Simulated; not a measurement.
A run. Input:

Input:
```yaml
crystal:
  lattice:
    - [11.5530148472, 3.9912833416, 0.0]
    - [-11.5530148472, 3.9912833416, 0.0]
    - [-2.720300634, 0.0, 7.4959242761]
  atoms:
    - { symbol: Rb, position: [0.8119472097, 0.6869583375, 0.0624753339] }
    - { symbol: Rb, position: [0.1880527903, 0.3130416625, 0.9375246661] }
    - { symbol: Rb, position: [0.6869583375, 0.8119472097, 0.4375246661] }
    - { symbol: Rb, position: [0.3130416625, 0.1880527903, 0.5624753339] }
    - { symbol: Rb, position: [0.4362410793, 0.0612436391, 0.1874924404] }
    - { symbol: Rb, position: [0.5637589207, 0.9387563609, 0.8125075596] }
    - { symbol: Rb, position: [0.0612436391, 0.4362410793, 0.3125075596] }
    - { symbol: Rb, position: [0.9387563609, 0.5637589207, 0.6874924404] }
kpoints:
  mp_grid: { grid: [6, 6, 6] }
basis: { xc_grid: 2 }
hamiltonian:
  xc: pbesol
  pseudopotentials: { kind: paw }
scf:
  occupations: { method: gaussian, width: 0.1 }
relax:
  f_tol: 0.01
  max_steps: 60
  cell: { stress_tol: 0.004 }
output: { eigenvalues: true }
```

Output (shortened):

```
Pseudopotential: Rb, paw, valence charge 9
Functional definition: PBEsol
Crystal: 8 atoms, lattice volume = 691.294 Å³
Basis set: ecut = 420 eV, 13491 PW (Γ), exchange–correlation on 180×180×108 points (8 copies of the dense FFT grid, shifted against one another)
Bands: 44, of which v1, the nominal top of the filled ones, is band 36 counted from 1 (35 counted from 0)
Symmetry: 4 space group operations
Space group: C2/c (ITA 15), of the structure as read, at distance tolerance 8.8e-5 Å
k-points: 68 of 216
SCF iter   1: F=—  HF=-25735.951616 eV  |F-HF|=—  |Δ(HF+E_count)|=         —  Δρ=6.51e-4  dr2=1.03e-3  ethr=1.77e-3  ⟨swp⟩=10.5  Hψ=12763  notcnv=0
preconditioner: auto → Kerker (q_TF=auto, 1.871 Å⁻¹)
SCF iter   2: F=—  HF=-25735.950566 eV  |F-HF|=—  |Δ(HF+E_count)|=   1.05e-3  Δρ=2.85e-4  dr2=2.59e-4  ethr=1.43e-6  ⟨swp⟩=3.5  Hψ=7613  notcnv=0  defer=11
SCF iter   3: F=—  HF=-25735.950665 eV  |F-HF|=—  |Δ(HF+E_count)|=   9.90e-5  Δρ=5.81e-5  dr2=2.63e-5  ethr=3.60e-7  ⟨swp⟩=2.0  Hψ=5345  notcnv=0  defer=11
SCF iter   4: F=—  HF=-25735.950742 eV  |F-HF|=—  |Δ(HF+E_count)|=   7.70e-5  Δρ=3.03e-5  dr2=1.20e-5  ethr=3.66e-8  ⟨swp⟩=1.1  Hψ=2895  notcnv=0  defer=11
SCF iter   5: F=—  HF=-25735.950743 eV  |F-HF|=—  |Δ(HF+E_count)|=   1.21e-6  Δρ=1.40e-5  dr2=9.50e-7  ethr=1.66e-8  ⟨swp⟩=2.1  Hψ=4579  notcnv=0  defer=11
SCF iter   6: F=—  HF=-25735.950744 eV  |F-HF|=—  |Δ(HF+E_count)|=   2.81e-7  Δρ=5.20e-6  dr2=1.11e-7  ethr=1.32e-9  ⟨swp⟩=2.3  Hψ=3758  notcnv=0  defer=11
SCF iter   7: F=-25735.950743 eV  HF=-25735.950743 eV  |F-HF|=1.08e-8  |Δ(HF+E_count)|=   2.02e-8  Δρ=1.85e-6  dr2=1.78e-8  ethr=1.39e-10  ⟨swp⟩=12.3  Hψ=14869  notcnv=0
SCF 1 converged in 7 iterations: F = -25735.950743 eV  dr2 = 1.78e-8
relax step   1: F+E_penalty+E_count = -25735.95074347 eV  Δ(F+E_penalty+E_count) = +0.000e0 eV  max|allowed force component| = 1.271e-3 eV/Å  Δτ_max = 0.0000 Å  P = -0.004 GPa  Ω = 691.294 Å³  (7 SCF iters, dr2 threshold 1.00e-7 eV, accepted)
Crystal: 8 atoms, lattice volume = 691.185 Å³
iter 1 solved again at ethr=2.00e-9 eV; its pass at ethr=3.10e-3 eV (dr2=1.44e-6 eV) is discarded
SCF iter   1: F=—  HF=-25735.950759 eV  |F-HF|=—  |Δ(HF+E_count)|=         —  Δρ=2.07e-6  dr2=2.38e-8  ethr=2.00e-9  ⟨swp⟩=3.6  Hψ=15802  notcnv=0
preconditioner: auto → Kerker (q_TF=auto, 1.871 Å⁻¹)
SCF iter   2: F=—  HF=-25735.950759 eV  |F-HF|=—  |Δ(HF+E_count)|=   1.10e-8  Δρ=1.16e-6  dr2=1.04e-8  ethr=3.31e-11  ⟨swp⟩=2.1  Hψ=5132  notcnv=0
SCF iter   3: F=—  HF=-25735.950759 eV  |F-HF|=—  |Δ(HF+E_count)|=   2.02e-9  Δρ=2.46e-7  dr2=8.83e-10  ethr=1.44e-11  ⟨swp⟩=2.2  Hψ=4712  notcnv=0
SCF iter   4: F=-25735.950759 eV  HF=-25735.950759 eV  |F-HF|=1.46e-11  |Δ(HF+E_count)|=  3.89e-10  Δρ=8.56e-8  dr2=9.42e-11  ethr=1.00e-12  ⟨swp⟩=5.6  Hψ=11036  notcnv=0
SCF 2 converged in 4 iterations: F = -25735.950759 eV  dr2 = 9.42e-11
relax step   2: F+E_penalty+E_count = -25735.95075930 eV  Δ(F+E_penalty+E_count) = -1.583e-5 eV  max|allowed force component| = 1.211e-3 eV/Å  Δτ_max = 0.0005 Å  P = -0.004 GPa  Ω = 691.185 Å³  energy of the carried Pulay correction = +1.635e-7 eV  (4 SCF …
Crystal: 8 atoms, lattice volume = 689.990 Å³
Basis set: ecut = 420 eV, 13457 PW (Γ), exchange–correlation on 180×180×108 points (8 copies of the dense FFT grid, shifted against one another)
iter 1 solved again at ethr=3.11e-7 eV; its pass at ethr=3.10e-3 eV (dr2=2.24e-4 eV) is discarded
SCF iter   1: F=—  HF=-25735.950795 eV  |F-HF|=—  |Δ(HF+E_count)|=         —  Δρ=1.73e-5  dr2=3.60e-6  ethr=3.11e-7  ⟨swp⟩=3.5  Hψ=15848  notcnv=0
preconditioner: auto → Kerker (q_TF=auto, 1.872 Å⁻¹)
SCF iter   2: F=—  HF=-25735.950857 eV  |F-HF|=—  |Δ(HF+E_count)|=   6.22e-5  Δρ=1.12e-5  dr2=1.77e-6  ethr=5.00e-9  ⟨swp⟩=2.1  Hψ=4958  notcnv=0
SCF iter   3: F=—  HF=-25735.950857 eV  |F-HF|=—  |Δ(HF+E_count)|=   3.43e-7  Δρ=3.36e-6  dr2=1.00e-7  ethr=2.45e-9  ⟨swp⟩=2.1  Hψ=4901  notcnv=0
SCF iter   4: F=—  HF=-25735.950857 eV  |F-HF|=—  |Δ(HF+E_count)|=   2.67e-8  Δρ=8.56e-7  dr2=1.09e-8  ethr=1.39e-10  ⟨swp⟩=2.0  Hψ=3298  notcnv=0
SCF iter   5: F=—  HF=-25735.950857 eV  |F-HF|=—  |Δ(HF+E_count)|=   3.22e-9  Δρ=3.63e-7  dr2=1.86e-9  ethr=1.51e-11  ⟨swp⟩=2.0  Hψ=3280  notcnv=0
SCF iter   6: F=-25735.950857 eV  HF=-25735.950857 eV  |F-HF|=5.09e-11  |Δ(HF+E_count)|=  4.07e-10  Δρ=9.71e-8  dr2=1.41e-10  ethr=1.00e-12  ⟨swp⟩=4.7  Hψ=14175  notcnv=0
the search or the solves at the SCF's close seem to have found levels that the self-consistency loop had missed (the run counts 1) …
SCF 3 converged in 6 iterations: F = -25735.950857 eV  dr2 = 1.41e-10
relax step   3: F+E_penalty+E_count = -25735.95085740 eV  Δ(F+E_penalty+E_count) = -9.810e-5 eV  max|allowed force component| = 3.033e-4 eV/Å  Δτ_max = 0.0073 Å  P = +0.001 GPa  Ω = 689.990 Å³  energy of the carried Pulay correction = +1.957e-6 eV  (6 SCF …
Crystal: 8 atoms, lattice volume = 689.990 Å³
iter 1 solved again at ethr=1.16e-7 eV; its pass at ethr=3.10e-3 eV (dr2=8.33e-5 eV) is discarded
SCF iter   1: F=—  HF=-25735.950782 eV  |F-HF|=—  |Δ(HF+E_count)|=         —  Δρ=6.49e-7  dr2=6.15e-10  ethr=1.16e-7  ⟨swp⟩=6.3  Hψ=24479  notcnv=0
preconditioner: auto → Kerker (q_TF=auto, 1.872 Å⁻¹)
SCF iter   2: F=—  HF=-25735.950855 eV  |F-HF|=—  |Δ(HF+E_count)|=   7.38e-5  Δρ=2.70e-7  dr2=2.02e-10  ethr=8.54e-13 (applied; sched 1.00e-12)  ⟨swp⟩=5.1  Hψ=9874  notcnv=0
SCF iter   3: F=—  HF=-25735.950855 eV  |F-HF|=—  |Δ(HF+E_count)|=  1.13e-10  Δρ=1.45e-7  dr2=8.35e-11  ethr=2.81e-13 (applied; sched 1.00e-12)  ⟨swp⟩=1.2  Hψ=3469  notcnv=0
SCF iter   4: F=—  HF=-25735.950855 eV  |F-HF|=—  |Δ(HF+E_count)|=  6.18e-11  Δρ=2.60e-8  dr2=1.29e-11  ethr=1.16e-13 (applied; sched 1.00e-12)  ⟨swp⟩=3.0  Hψ=5506  notcnv=0
SCF iter   5: F=—  HF=-25735.950855 eV  |F-HF|=—  |Δ(HF+E_count)|=  7.28e-12  Δρ=1.29e-8  dr2=1.18e-12  ethr=1.79e-14 (applied; sched 1.00e-12)  ⟨swp⟩=3.0  Hψ=5074  notcnv=0
SCF iter   6: F=-25735.950855 eV  HF=-25735.950855 eV  |F-HF|=3.64e-12  |Δ(HF+E_count)|=  3.64e-12  Δρ=6.50e-9  dr2=1.84e-13  ethr=1.00e-12  ⟨swp⟩=6.9  Hψ=11275  notcnv=0
SCF 4 converged in 6 iterations: F = -25735.950855 eV  dr2 = 1.84e-13
relax step   4: F+E_penalty+E_count = -25735.95085550 eV  Δ(F+E_penalty+E_count) = +1.897e-6 eV  max|allowed force component| = 3.028e-4 eV/Å  Δτ_max = 0.0000 Å  P = +0.001 GPa  Ω = 689.990 Å³  stress off target by 2.42e-3 GPa  SCF on the basis re-selected at …
basis re-selected at this cell: Δ(F+E_penalty+E_count) = +1.897e-6 eV, ΔP =  0.000 GPa vs the last step
the relaxation is at rest under the 4 symmetry operations that the run kept from its start: a minimum is not shown …
SCF converged after 6 iterations
Stability not checked: this state was not tested for a lower state beside it, because too few of the mixer's solves of this state at the end of the SCF gave a …
Free energy (F): -25735.950855 eV
Harris-Foulkes:  -25735.950855 eV  (|F-HF|=3.64e-12)
Internal energy: -25735.909048 eV  (E = F + TS)
E sigma→0 (E₀):  -25735.929952 eV
Entropy (-TS):   -0.041807 eV (-5.226 meV/atom)
Fermi energy:    2.104106 eV
--- Per-component energies (eV) ---
  E_band       = -935.714251
  E_kinetic    = 1527.101371
  E_local      = -5593.106880  (includes V_loc(G=0)·N_el)
  E_nonlocal   = 1401.343988
  E_hartree    = 1554.238964
  E_xc         = -1022.240470
  E_vxc        = -1074.451365  (∫ρ·V_xc dr)
  E_paw        = -20554.242938  (= ΣΔE_a)
  E_vpaw       = -305.079275  (= ΣTr[D̂ρ^β])
  E_aug_tail   = -0.000010  (compensation charges beyond the density's cutoff)
  E_ewald      = -3049.992440
  E_core_change = 0.989366  (= ΣΔE_core)
  E_smearing   = -0.041807  (= −TS)
  E_closure    =  0.000000  (closes the sum)
  Σ components = -25735.950855   (vs F -25735.950855, Δ=0.00e0)
  [band-id]    e_kinetic+e_local+e_nonlocal+2·e_hartree+e_vxc+e_vpaw+e_augmentation_tail = -935.714243   (vs E_band -935.714251, Δ=8.11e-6)
--- Forces (eV/Å), atoms counted from 1 ---
  atom   1  Rb    -0.00000844     0.00011107    -0.00002047
  atom   2  Rb     0.00000844    -0.00011107     0.00002047
  atom   3  Rb     0.00000844     0.00011107     0.00002047
  atom   4  Rb    -0.00000844    -0.00011107    -0.00002047
  atom   5  Rb     0.00000050     0.00030281    -0.00000421
  atom   6  Rb    -0.00000050    -0.00030281     0.00000421
  atom   7  Rb    -0.00000050     0.00030281     0.00000421
  atom   8  Rb     0.00000050    -0.00030281    -0.00000421
  max |Σ_I F_I| component: 0.00e0 eV/Å
--- Stress (GPa, compression-positive) ---
        0.002316       0.000000       0.000422
        0.000000       0.001374       0.000000
        0.000422       0.000000       0.000748
  P = ⅓ Tr σ = 0.0015 GPa (0.015 kbar)
--- Band table (eV; the first three rows and the last of 68) ---
  k-point 0: bands = ["-26.7246", "-26.7193", "-26.7193", "-26.7190", "-26.7190", "-26.7190", "-26.7190", "-26.7148", "-10.8619", "-10.8619", "-10.8619", "-10.8619", "-10.8490", "-10.8489", "-10.8401", "-10.8268", "-10.8268", "-10.8114", "-10.8114", …
  k-point 1: bands = ["-26.7242", "-26.7198", "-26.7193", "-26.7192", "-26.7188", "-26.7188", "-26.7186", "-26.7151", "-10.8654", "-10.8636", "-10.8566", "-10.8542", "-10.8507", "-10.8439", "-10.8429", "-10.8364", "-10.8337", "-10.8233", "-10.8146", …
  k-point 2: bands = ["-26.7231", "-26.7203", "-26.7201", "-26.7196", "-26.7184", "-26.7182", "-26.7182", "-26.7160", "-10.8646", "-10.8570", "-10.8551", "-10.8550", "-10.8521", "-10.8448", "-10.8434", "-10.8434", "-10.8378", "-10.8230", "-10.8203", …
  k-point 67: bands = ["-26.7216", "-26.7216", "-26.7200", "-26.7200", "-26.7181", "-26.7181", "-26.7171", "-26.7171", "-10.8605", "-10.8605", "-10.8572", "-10.8572", "-10.8521", "-10.8521", "-10.8315", "-10.8315", "-10.8312", "-10.8312", "-10.8277", …
--- Relaxed structure (3 steps of the walk, 3 accepted, 1 SCFs on fresh bases) ---
  F+E_penalty+E_count = -25735.95085550 eV   max|allowed force component| = 3.028e-4 eV/Å   (the final SCF, on the basis selected at the relaxed cell)
  cell:  # Å, volume = 689.9905 Å³
    - [11.565420363094253, 3.9856290496185456, -0.018439574187041303]
    - [-11.565420363094253, 3.9856290496185456, 0.01843957418704131]
    - [-2.735185786214922, 3.5826635986711345e-18, 7.4887232633988035]
  atoms:
    - { symbol: Rb, position: [0.8123867764164331, 0.6873838967880953, 0.06250657661989242] }
    - { symbol: Rb, position: [0.18761322358356686, 0.31261610321190475, 0.9374934233801075] }
    - { symbol: Rb, position: [0.6873838967880952, 0.8123867764164332, 0.43749342338010755] }
    - { symbol: Rb, position: [0.31261610321190475, 0.18761322358356686, 0.5625065766198925] }
    - { symbol: Rb, position: [0.43721711982626427, 0.06221629139557536, 0.1875033204087716] }
    - { symbol: Rb, position: [0.5627828801737357, 0.9377837086044247, 0.8124966795912283] }
    - { symbol: Rb, position: [0.06221629139557538, 0.43721711982626427, 0.3124966795912283] }
    - { symbol: Rb, position: [0.9377837086044246, 0.5627828801737357, 0.6875033204087716] }
```

Cost: around 8 core-minutes (rough) on shared cores.

Space group I4/mmm (body-centred tetragonal). The workflow started from a Materials Project entry (that database holds measured and hypothetical structures alike); the Crystallography Open Database copy checked does not list it. It is not the phase usual at ambient conditions (space group No. 229). Symmetry was held in the PBEsol relaxation; whether a distortion lowers the energy is not shown. Point labels and valley counts follow the cell and symmetry of the run, lower than the named group. Scalar-relativistic: spin–orbit coupling is off unless named, which matters more the heavier the elements.

Potentials: the later of the program's two PAW sets.

The program is a plane-wave DFT code.
